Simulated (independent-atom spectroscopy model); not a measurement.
Model calculation of the specular X-ray reflectivity by Parratt recursion with Névot-Croce roughness and Henke factors; no beam divergence or background; θ is the grazing angle of incidence, not 2θ. Photon energy 8047.8 eV (λ = 1.5406 Å).

Task: A film of PbS lies on Si (density 2.33 g/cm³, roughness 0.88 nm). What thickness, density and surface roughness give this curve?

```
θ (°)  log₁₀ R
  0.1    -0.03
 0.15    -0.05
  0.2    -0.07
 0.25    -0.15
  0.3    -0.27
 0.35    -0.49
  0.4    -0.85
 0.45    -1.43
  0.5    -2.23
 0.55    -2.33
  0.6    -2.11
 0.65    -2.11
  0.7    -2.27
 0.75    -2.58
  0.8    -3.05
 0.85    -3.56
  0.9    -3.49
 0.95    -3.29
    1    -3.25
 1.05    -3.35
  1.1    -3.56
 1.15    -3.91
  1.2    -4.34
 1.25    -4.52
  1.3    -4.38
 1.35    -4.29
  1.4    -4.31
 1.45    -4.45
  1.5    -4.70
 1.55    -5.03
  1.6    -5.33
 1.65    -5.40
  1.7    -5.33
 1.75    -5.32
  1.8    -5.40
 1.85    -5.56
  1.9    -5.81
 1.95    -6.09
    2    -6.30
 2.05    -6.36
  2.1    -6.37
 2.15    -6.42
  2.2    -6.53
 2.25    -6.72
  2.3    -6.95
 2.35    -7.18
  2.4    -7.35
 2.45    -7.44
  2.5    -7.51
 2.55    -7.61
```

Result: The curve was made with thickness 11.2 nm, density 6.59 g/cm³ and roughness 0.72 nm. In a fit the fringe spacing fixes the thickness, the fringe contrast, and the critical angle where the film's is the higher one, the density, and the decay at high angle the roughness. Three successive clear minima on this grid, from 0.85° to 1.65°, give λ/(2Δsin θ) ≈ 11 nm without a refraction correction.
